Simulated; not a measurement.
### Question
Ca (bcc (W type), space group No. 229) is relaxed with plane-wave PAW LDA. What lattice parameters of the conventional cell result?

### Answer
a = 4.217 Å.

Space group Im-3m (bcc (W type)). This is a known high-temperature phase of the composition, computed here at zero pressure and temperature. Symmetry was held in the LDA relaxation; its stability against distortions is not shown here. The volume moved by -17 % from the start of the relaxation. The volume fell by over 15 % from the filed cell, which may lack light atoms or belong to other conditions.

Potentials: the later of the program's two PAW sets.
